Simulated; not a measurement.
Input file of a DFT run on Pa3Zn with the program:

```yaml
crystal:
  lattice:
    - [4.3998734118, 0.0, 0.0]
    - [0.0, 4.3998734118, 0.0]
    - [0.0, 0.0, 4.3998734118]
  atoms:
    - { symbol: Pa, position: [0.0, 0.5, 0.5], spin: 0.05 }
    - { symbol: Pa, position: [0.5, 0.5, 0.0], spin: 0.05 }
    - { symbol: Pa, position: [0.5, 0.0, 0.5], spin: 0.05 }
    - { symbol: Zn, position: [0.0, 0.0, 0.0] }
basis:
  ecutwfc: 420
  ecutrho_ratio: 4
kpoints:
  mp_grid: { grid: [8, 8, 8] }
hamiltonian:
  xc: pbesol
scf:
  occupations: { method: gaussian, width: 0.05 }
output:
  forces: true
  stress: true
  eigenvalues: true
  populations: true
magnetization:
  spin_polarized: true
```

Launched as:
```sh
dft run input.yaml --threads 4 --pin off --max-ram 4096MiB --backend cpu --events-out ev --progress --plain --runs-dir out
```

This is a trial structure made by placing the elements on a prototype's sites, so it needn't be the stable form.

Problem. Predict the main results.

Solution. Pressure 2.2 GPa, gap on the mesh zero (metallic), no spin moment left (PBEsol, scalar-relativistic).

Output, machine lines left out:

```
band count auto-derived: 52 (N_el = 51.0; filled up to band 26; 31 by the electrons, moments and atoms)
Pseudopotentials: kind: paw
Pseudopotential: Pa, paw, valence charge 13, recommended cutoff 420 eV (normal), Pa.paw
Pseudopotential: Zn, paw, valence charge 12, recommended cutoff 420 eV (normal), Zn.paw
Crystal: 4 atoms, lattice volume = 85.177 Å³
Basis set: ecut = 420 eV, 1743 PW (Γ), exchange–correlation on 60×60×60 points (8 copies of the dense FFT grid, shifted against one another)
Bands: 52, of which v1, the nominal top of the filled ones, is band 26 counted from 1 (25 counted from 0)
Symmetry: 48 space group operations
Space group: Pm-3m (ITA 221), of the structure as read, at distance tolerance 4.4e-5 Å
Magnetic group: BNS 221.92 (UNI 1594), of the structure as read, at distance tolerance 4.4e-5 Å
k-points: 35 of 512
Initial density: superposition of atomic densities (chi_scale 0.1, normalization cell)
Starting moments: Σ|m| = 0.15 μB on 3 of 4 sites
Initial wavefunctions: pseudopotential atomic-orbital guess
Functional: x = pbesol(κ = 0.804, μ = 0.12346), c = pbesol(β = 0.046)
```

SCF trace (energy estimate counted from the last row):
```
iteration   ΔE (eV)  density residual (eV)  M (μB)
        1    -2.903                 8.88e0   0.552
        2    -1.273                 2.98e0   0.476
        3    -0.310                 1.32e0   0.336
        4     0.123                5.80e-2   0.200
        5     0.033                1.81e-2   0.087
        6   2.8e-03                2.83e-3   0.030
        7  -1.8e-05                7.92e-4   0.010
        8  -6.7e-05                2.46e-4   0.002
        9  -1.0e-06                7.31e-6   0.001
       10     0.000                2.04e-8   0.000
       11     0.000                1.76e-8   0.000
       12     0.000               2.06e-10   0.000
       13     0.000               6.72e-11   0.000
```

```
SCF 1 converged in 13 iterations: F = -43681.322593 eV  dr2 = 6.72e-11
SCF converged after 13 iterations
Magnetization: 0.0000 μB (25.5000 up, 25.5000 down)
Absolute magnetization: 0.0000 μB (∫|ρ↑−ρ↓|, with the PAW one-centre terms)
Per-site moments (μB) at R_I (Å): [(0.00000, 1.28336), (0.00000, 1.28336), (0.00000, 1.28336), (0.00000, 1.28336)]
Free energy (F): -43681.322593 eV
E sigma→0 (E₀):  -43681.316802 eV
Entropy (-TS):   -0.011581 eV (-2.895 meV/atom)
Fermi energy:    19.413524 eV
--- Forces (eV/Å), atoms counted from 1 ---
  atom   1  Pa     0.00000000     0.00000000     0.00000000
  atom   2  Pa     0.00000000     0.00000000     0.00000000
  atom   3  Pa     0.00000000     0.00000000     0.00000000
  atom   4  Zn     0.00000000     0.00000000     0.00000000
--- Stress (GPa, compression-positive) ---
        2.174916       0.000000       0.000000
        0.000000       2.174916       0.000000
        0.000000       0.000000       2.174916
  P = ⅓ Tr σ = 2.1749 GPa (21.749 kbar)
--- Löwdin populations: 4 sites ---
  site symbol       q [e]    m [muB]
     0     Pa     13.4090     0.0000
     1     Pa     13.4090     0.0000
     2     Pa     13.4090     0.0000
     3     Zn     10.6020     0.0000
```

These numbers lack spin–orbit coupling. The starting moments died out; a magnetic state reached from other starts isn't excluded.

Of two timed runs behind this (inputs of 4 atoms), the shorter needed 35 s of wall time and the longer 50 s, on 4 threads (processor not recorded). Among them: PBEsol single point, 35 s. The program was a development build.
